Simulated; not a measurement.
LaAs:
Space group Fm-3m (No. 225); a = b = c = 6.195 Å, α = β = γ = 90.00°

```csv
atom,site,symmetry,x,y,z
La,4a,m-3m,0.0000,0.0000,0.0000
As,4b,m-3m,0.5000,0.5000,0.5000
```
(The calculation used a cell of 2 atoms; values per cell refer to that cell.)

This is the PBE-relaxed structure.

### Question
All from PBE in a plane-wave PAW code, unless another level is named. Predict the electronic character.

### Answer
metallic (no gap).

### Question
What about the formation energy from the elements (no fitted shifts)?

### Answer
-1.57 eV/atom.

### Question
What about the density of states at the Fermi level?

### Answer
0.04 states/eV per atom (mean over ±0.08 eV).

### Question
Next, the Z2 indices of the occupied bands with spin–orbit coupling?

### Answer
1;(000).

### Question
And the gap with spin–orbit coupling?

### Answer
none (metallic).

The first step of the workflow began from a Materials Project structure, measured or hypothetical; the Crystallography Open Database files this formula in space group No. 225, but the cells were not matched. Its standing as an ambient phase is unchecked. Symmetry was held in the PBE relaxation; of distortions, only those at the zone centre were tested. A small band overlap can be real or an error of a semilocal functional. The references are the lowest solids computed at this level, not always the standard phases. Spin–orbit coupling is left out wherever it is not named.

Potentials: the later of the program's two PAW sets.
